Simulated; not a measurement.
Problem. SnPd₃ (Cu3Au type, space group No. 221) is relaxed with PBE (plane waves, PAW). What lattice parameters of the conventional cell result?

Solution. a = 4.039 Å.

Space group Pm-3m (Cu3Au type). The workflow started from a Materials Project entry (that database holds measured and hypothetical structures alike); the Crystallography Open Database files this formula in space group No. 221, but the cells were not matched. Its standing as an ambient phase is unchecked. The PBE relaxation kept the symmetry of its start; whether a distortion lowers the energy is not shown. The run is not spin-polarised. Spin–orbit coupling is left out wherever it is not named.

Potentials: the later of the program's two PAW sets.
